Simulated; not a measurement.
# From formation energies to a reaction energy: Be2SbP3

All numbers below come from DFT PBE, scalar-relativistic, plane waves, PAW. Settings: cutoff 420 eV, Γ-centred meshes spaced at most about 0.3 Å⁻¹, and about 0.25 Å⁻¹ or finer for metals (2π included), Gaussian smearing. No spin polarisation.

Energies over the elements count from the elements' standard structures at the same level, with no fitted energy shifts. The references include black phosphorus.

Temperature and zero-point effects are left out. No dispersion correction is applied, so the spacing and binding between layers, chains or molecules are poorly described (Be2SbP3 Cmm2). These runs have no spin–orbit coupling, which can matter for Sb. The reference form of P is held partly by dispersion forces, which this level lacks.

A trial structure of Be2SbP3 (reached from: random cell; relaxed: space group Cmm2 (No. 35), a = 6.358 Å, b = 6.691 Å, c = 7.670 Å) has a formation energy of 0.214 eV/atom. It holds P–P units of three or more atoms (shortest 2.30 Å). At its composition the lowest mixture among the elements and 3 reference phases computed alike (others may be missing) consists of these:

```json
{"phase": "Sb (solid)", "source": "element", "ΔE_f (eV/atom)": "-0.002"}
{"phase": "Be3P2 (Ia-3)", "source": "Materials Project", "ΔE_f (eV/atom)": "-0.251"}
{"phase": "BeP2 (C2/c)", "source": "Materials Project", "ΔE_f (eV/atom)": "-0.350"}
```

The lowest database cell of Sb (-0.002) lies slightly below the reference, hence the non-zero entry.

Task: Write the balanced decomposition and find its energy per atom, per formula unit and per mole of formula units.

Result: Balancing Be, Sb and P gives 4 Be2SbP3 → 4 Sb + Be3P2 + 5 BeP2. The left side holds 24 atoms, and the products take 4/24 (Sb), 5/24 (Be3P2) and 15/24 (BeP2) of them. The mixture therefore lies at 4/24 × (-0.002) + 5/24 × (-0.251) + 15/24 × (-0.350) = -0.271 eV/atom. The reaction energy is -0.271 − (0.214) = -0.485 eV/atom. Times 6 atoms that is -2.910 eV per Be2SbP3, and times 96.485 it is -281 kJ per mole of Be2SbP3. Decomposition is downhill, so the trial structure is unstable against this mixture.
